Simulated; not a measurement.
A geometry of BaF$_{2}$ away from equilibrium: step 11 of the relaxation of a relaxed BaF2 cell with one F and one Ba atom exchanged in a cell of 6 atoms. Computed with PBE (plane waves to 420 eV, PAW, scalar-relativistic). Γ-centred k-mesh 7×7×7 on the run's cell (coarser than for final values), Fermi–Dirac smearing 0.05 eV. The plane waves were selected for a different cell earlier on the path.

```yaml
crystal:
  lattice:
    - [-0.21708, 6.31160, 6.31160]
    - [3.04726, 0.00000, 3.04726]
    - [3.04726, 3.04726, 0.00000]
  atoms:
    - { symbol: F, position: [0.17102, 0.88598, 0.88598] }
    - { symbol: Ba, position: [0.31713, 0.12192, 0.12192] }
    - { symbol: F, position: [0.97363, 0.35091, 0.35091] }
    - { symbol: Ba, position: [0.83127, 0.11249, 0.11249] }
    - { symbol: F, position: [0.49481, 0.67013, 0.67013] }
    - { symbol: F, position: [0.71214, 0.85857, 0.85857] }
```

**Question.** Give the Cartesian forces on all atoms (eV/Å).

**Answer.** 
```json
[
 {"atom": "F1", "Fx": "0.15", "Fy": "-0.15", "Fz": "-0.15"},
 {"atom": "Ba2", "Fx": "-0.48", "Fy": "0.48", "Fz": "0.48"},
 {"atom": "F3", "Fx": "0.04", "Fy": "-0.04", "Fz": "-0.04"},
 {"atom": "Ba4", "Fx": "0.41", "Fy": "-0.41", "Fz": "-0.41"},
 {"atom": "F5", "Fx": "-0.13", "Fy": "0.13", "Fz": "0.13"},
 {"atom": "F6", "Fx": "0.01", "Fy": "-0.01", "Fz": "-0.01"}
]
```

The path ends in R3m (No. 160). No spin polarisation in the result.

The run could not lose the symmetry of its start.

The runs began from a structure in Materials Project; this end point is another cell, not compared with measured phases.
